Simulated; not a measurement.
Input, command and steps of a relaxation.

```yaml
crystal:
  lattice:
    - [3.9048467648, 0.0, 0.0]
    - [0.0, 3.9048467648, 0.0]
    - [0.0, 0.0, 3.9048467648]
  atoms:
    - { symbol: Ta, position: [0.0, 0.5, 0.5] }
    - { symbol: Ta, position: [0.5, 0.0, 0.5] }
    - { symbol: Ta, position: [0.5, 0.5, 0.0] }
    - { symbol: Fe, position: [0.0, 0.0, 0.0], spin: 1.09 }
basis:
  ecutwfc: 420
kpoints:
  mp_grid: { grid: [4, 4, 4] }
hamiltonian:
  xc: pbe
scf:
  occupations: { method: gaussian, width: 0.1 }
  lower_state_search: "off"
output:
  forces: true
  stress: true
  eigenvalues: true
  populations: true
magnetization:
  spin_polarized: true
relax:
  adjacent_minimum: "off"
  f_tol: 0.04
  max_steps: 70
  cell: { stress_tol: 0.4 }
```

```bash
dft run input.yaml --threads 1 --pin off --max-ram 2560MiB --backend cpu --events-out ev --progress --plain --runs-dir out
```

Method: DFT PBE, scalar-relativistic, plane waves, PAW.

Of 5 frames 5 are shown, positions in Å and forces in eV/Å; the SCF threshold varies from step to step. Steps run on the plane waves of an earlier cell, with a Pulay correction in the pressure. The basis is chosen afresh for the last frame, the zero of the energies, and at times for earlier ones too; energy and pressure step there, also at an unchanged geometry.

```xyz
4
Lattice="3.9048 0.0000 0.0000 0.0000 3.9048 0.0000 0.0000 0.0000 3.9048" Properties=species:S:1:pos:R:3:forces:R:3 pbc="T T T" step=1 free_energy_over_end_meV_per_atom=167.84 pressure_GPa=29.78
Ta    0.0000    1.9524    1.9524    0.0000    0.0000    0.0000
Ta    1.9524    0.0000    1.9524    0.0000    0.0000    0.0000
Ta    1.9524    1.9524    0.0000    0.0000    0.0000    0.0000
Fe    0.0000    0.0000    0.0000    0.0000    0.0000    0.0000
4
Lattice="4.0952 0.0000 0.0000 0.0000 4.0952 0.0000 0.0000 0.0000 4.0952" Properties=species:S:1:pos:R:3:forces:R:3 pbc="T T T" step=2 free_energy_over_end_meV_per_atom=4.29 pressure_GPa=-2.82
Ta    0.0000    2.0476    2.0476    0.0000    0.0000    0.0000
Ta    2.0476    0.0000    2.0476    0.0000    0.0000    0.0000
Ta    2.0476    2.0476    0.0000    0.0000    0.0000    0.0000
Fe    0.0000    0.0000    0.0000    0.0000    0.0000    0.0000
4
Lattice="4.0772 0.0000 0.0000 0.0000 4.0772 0.0000 0.0000 0.0000 4.0772" Properties=species:S:1:pos:R:3:forces:R:3 pbc="T T T" step=3 free_energy_over_end_meV_per_atom=1.81 pressure_GPa=-0.54
Ta    0.0000    2.0386    2.0386    0.0000    0.0000    0.0000
Ta    2.0386    0.0000    2.0386    0.0000    0.0000    0.0000
Ta    2.0386    2.0386    0.0000    0.0000    0.0000    0.0000
Fe    0.0000    0.0000    0.0000    0.0000    0.0000    0.0000
4
Lattice="4.0732 0.0000 0.0000 0.0000 4.0732 0.0000 0.0000 0.0000 4.0732" Properties=species:S:1:pos:R:3:forces:R:3 pbc="T T T" step=4 free_energy_over_end_meV_per_atom=1.71 pressure_GPa=-0.01
Ta    0.0000    2.0366    2.0366    0.0000    0.0000    0.0000
Ta    2.0366    0.0000    2.0366    0.0000    0.0000    0.0000
Ta    2.0366    2.0366    0.0000    0.0000    0.0000    0.0000
Fe    0.0000    0.0000    0.0000    0.0000    0.0000    0.0000
4
Lattice="4.0732 0.0000 0.0000 0.0000 4.0732 0.0000 0.0000 0.0000 4.0732" Properties=species:S:1:pos:R:3:forces:R:3 pbc="T T T" step=5 free_energy_over_end_meV_per_atom=0.00 pressure_GPa=0.15
Ta    0.0000    2.0366    2.0366    0.0000    0.0000    0.0000
Ta    2.0366    0.0000    2.0366    0.0000    0.0000    0.0000
Ta    2.0366    2.0366    0.0000    0.0000    0.0000    0.0000
Fe    0.0000    0.0000    0.0000    0.0000    0.0000    0.0000
```

The start puts this composition into another compound's structure type, which needn't suit it. At the end the space group is Pm-3m (tolerance 0.05 Å).

The run took 26 s on 1 thread of AMD EPYC 7R43 64-Core Processor (Zen 3), on a shared host, peak memory 0.4 GiB.

The k mesh is coarse. Spin-orbit coupling is left out, which matters for the bands of heavy elements. Only parallel moments were tried here.